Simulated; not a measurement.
Input file of a DFT run on PaCuGe with the program:

```yaml
crystal:
  lattice:
    - [4.0734487144, 0.0, 0.0]
    - [-2.0367243572, 3.5277100677, 0.0]
    - [0.0, 0.0, 3.8515304797]
  atoms:
    - { symbol: Pa, position: [0.0, 0.0, 0.0], spin: 0.05 }
    - { symbol: Cu, position: [0.6666666667, 0.3333333333, 0.5] }
    - { symbol: Ge, position: [0.3333333333, 0.6666666667, 0.5] }
basis:
  ecutwfc: 420
  ecutrho_ratio: 4
kpoints:
  mp_grid: { grid: [10, 10, 8] }
  band_path:
    path:
      - [[0.0, 0.0, 0.0], [0.5, 0.0, 0.0], [0.33333333, 0.33333333, 0.0], [0.0, 0.0, 0.0], [0.0, 0.0, 0.5], [0.5, 0.0, 0.5], [0.33333333, 0.33333333, 0.5], [0.0, 0.0, 0.5]]
      - [[0.5, 0.0, 0.5], [0.5, 0.0, 0.0]]
      - [[0.33333333, 0.33333333, 0.5], [0.33333333, 0.33333333, 0.0]]
    npoints: 14
hamiltonian:
  xc: pbesol
scf:
  occupations: { method: gaussian, width: 0.05 }
  lower_state_search: "off"
  n_extra_bands: 21
output:
  forces: true
  stress: true
  eigenvalues: true
  populations: true
  hubbard: { sites: [{ species: Pa, l: f }] }
  dos: { projected: true, de: 0.02, nscf_kmesh: { grid: [15, 15, 12] } }
  bader: false
  write_density: true
  write_potential: true
  elf: true
  volumetric_format: npy
magnetization:
  spin_polarized: true
checkpoint:
  read: start.run
```

Launched as:
```sh
dft run input.yaml --threads 4 --pin off --max-ram 4096MiB --backend cpu --events-out ev --progress --plain --runs-dir out
```

The folder start.run holds the converged state of an earlier run on the same cell; the run starts from that state's density and uses only the symmetry operations that the state has.

The start was a prototype's sites filled with these elements, not a measured cell.

Predict the main results.

Pressure 0.0 GPa, gap on the mesh zero (metallic), no spin moment left (PBEsol, scalar-relativistic).

Output, machine lines left out:

```
scf.n_extra_bands = 21 over 23 filled bands (N_el = 46.0): the run solves 44 bands
Pseudopotentials: kind: paw
Pseudopotential: Pa, paw, valence charge 13, recommended cutoff 420 eV (normal), Pa.paw
Pseudopotential: Cu, paw, valence charge 19, recommended cutoff 420 eV (normal), Cu.paw
Pseudopotential: Ge, paw, valence charge 14, recommended cutoff 420 eV (normal), Ge.paw
Crystal: 3 atoms, lattice volume = 55.346 Å³
Basis set: ecut = 420 eV, 1117 PW (Γ), exchange–correlation on 60×60×54 points (8 copies of the dense FFT grid, shifted against one another)
Bands: 44, of which v1, the nominal top of the filled ones, is band 23 counted from 1 (22 counted from 0)
Symmetry: 12 space group operations
Space group: P-6m2 (ITA 187), of the structure as read, at distance tolerance 3.8e-5 Å
Magnetic group: BNS 187.209 (UNI 1439), of the structure as read, at distance tolerance 3.8e-5 Å
k-points: 70 of 800 (time reversal used)
Initial density: read from a saved state, or passed on in memory by an earlier SCF of this step, an earlier step, the calling program or the single point that the run made first
Starting moments: Σ|m| = 0.05 μB on 1 of 3 sites; this step starts from the density that it was given
Initial wavefunctions: pseudopotential atomic-orbital guess
Functional: x = pbesol(κ = 0.804, μ = 0.12346), c = pbesol(β = 0.046)
iter 1 solved again at ethr=2.80e-8 eV; its pass at ethr=3.10e-3 eV (dr2=1.29e-5 eV) is discarded
```

```
SCF iter   1: F=—  HF=-24310.319448 eV  |F-HF|=—  |Δ(HF+E_count)|=         —  Δρ=5.33e-7 (↑5.33e-7 ↓5.33e-7)  dr2=5.18e-10  dr2_m=1.39e-15  M=0.000 μB ∫|m|=0.000 μB  β_m=0.30  ethr=2.80e-8  ⟨swp⟩=3.9  Hψ=43613  notcnv=0
SCF iter   2: F=-24310.319448 eV  HF=-24310.319448 eV  |F-HF|=2.76e-10  |Δ(HF+E_count)|=   4.31e-8  Δρ=3.66e-7 (↑3.66e-7 ↓3.65e-7)  dr2=3.60e-10  dr2_m=1.10e-16  M= 0.000 μB ∫|m|=0.000 μB  ethr=1.13e-12  ⟨swp⟩=10.2  Hψ=31720  notcnv=0
```

```
SCF 1 converged in 2 iterations: F = -24310.319448 eV  dr2 = 3.60e-10
NSCF: frozen V_eff on 129 k-points
NSCF: frozen V_eff on 189 k-points
SCF converged after 2 iterations
Magnetization:  0.0000 μB (23.0000 up, 23.0000 down)
Absolute magnetization: 0.0000 μB (∫|ρ↑−ρ↓|, with the PAW one-centre terms)
Per-site moments (μB) at R_I (Å): [(0.00000, 1.25386), (0.00000, 0.97012), (0.00000, 0.97012)]
Free energy (F): -24310.319448 eV
E sigma→0 (E₀):  -24310.318969 eV
Entropy (-TS):   -0.000958 eV (-0.319 meV/atom)
Fermi energy:    16.350277 eV
--- Per-component energies (eV) ---
  E_band       = -408.186638
  E_kinetic    = 661.281411
  E_local      = -7638.917657  (includes V_loc(G=0)·N_el)
  E_nonlocal   = 994.405866
  E_hartree    = 3395.958988
  E_xc         = -401.186187
  E_vxc        = -362.910388  (∫ρ·V_xc dr)
  E_paw        = -15879.190504  (= ΣΔE_a)
  E_vpaw       = -853.964622  (= ΣTr[D̂ρ^β])
  E_aug_tail   = 0.000573  (compensation charges beyond the density's cutoff)
  E_ewald      = -5443.952880
  E_core_change = 1.281901  (= ΣΔE_core)
  E_smearing   = -0.000958  (= −TS)
--- Forces (eV/Å), atoms counted from 1 ---
  atom   1  Pa     0.00000000     0.00000000     0.00000000
  atom   2  Cu     0.00000000     0.00000000     0.00000000
  atom   3  Ge     0.00000000     0.00000000     0.00000000
--- Stress (GPa, compression-positive) ---
        0.005714       0.000000       0.000000
        0.000000       0.005714       0.000000
        0.000000       0.000000      -0.011620
  P = ⅓ Tr σ = -0.0001 GPa (-0.001 kbar)
--- Löwdin populations: 3 sites ---
  site symbol       q [e]    m [muB]
     0     Pa     13.4705     0.0000
     1     Cu     18.1766     0.0000
     2     Ge     14.2050     0.0000
--- Occupation matrices: 1 shell (Löwdin-built; ε = 2.00e-2, provisional) ---
  Pa0 f_5F up     Tr n = 0.7775  λ = 0.044 0.107 0.110 0.110 0.118 0.118 0.171
  Pa0 f_5F dn     Tr n = 0.7775  λ = 0.044 0.107 0.110 0.110 0.118 0.118 0.171
```

Cost: 35 s on 4 threads of Arm Neoverse V2, with other jobs on the host, peak memory 0.79 GiB.

For elements this heavy, spin–orbit coupling would shift levels and gaps; it isn't included here. The starting moments died out; a magnetic state reached from other starts isn't excluded.
